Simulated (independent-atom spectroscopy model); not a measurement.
**X-ray reflectivity of WSe₂ / GaAs**

Model calculation of the specular X-ray reflectivity by Parratt recursion with Névot-Croce roughness and Henke factors; no beam divergence or background; θ is the grazing angle of incidence, not 2θ. Photon energy 8047.8 eV; layers from the top.

```
layer  density (g/cm³)  thickness (nm)  roughness of its top (nm)
 WSe₂             8.05            3.62                       0.29
 GaAs             5.32       substrate                       0.14
```

| θ (°) | log₁₀ R |
| --- | --- |
| 0.1 | -0.01 |
| 0.15 | -0.02 |
| 0.2 | -0.03 |
| 0.25 | -0.05 |
| 0.3 | -0.12 |
| 0.35 | -0.68 |
| 0.4 | -0.98 |
| 0.45 | -1.19 |
| 0.5 | -1.37 |
| 0.55 | -1.54 |
| 0.6 | -1.69 |
| 0.65 | -1.84 |
| 0.7 | -1.99 |
| 0.75 | -2.13 |
| 0.8 | -2.28 |
| 0.85 | -2.43 |
| 0.9 | -2.59 |
| 0.95 | -2.75 |
| 1 | -2.91 |
| 1.05 | -3.09 |
| 1.1 | -3.26 |
| 1.15 | -3.44 |
| 1.2 | -3.60 |
| 1.25 | -3.73 |
| 1.3 | -3.83 |
| 1.35 | -3.88 |
| 1.4 | -3.89 |
| 1.45 | -3.88 |
| 1.5 | -3.87 |
| 1.55 | -3.86 |
| 1.6 | -3.85 |
| 1.65 | -3.86 |
| 1.7 | -3.87 |
| 1.75 | -3.90 |
| 1.8 | -3.93 |
| 1.85 | -3.98 |
| 1.9 | -4.04 |
| 1.95 | -4.11 |
| 2 | -4.18 |
| 2.05 | -4.28 |

The reflectivity stays below one half from 0.35° on. Away from its ends the grid shows 1 minimum deeper than 0.02 in log₁₀ R, and log₁₀ R is -4.3 at 2.05°.
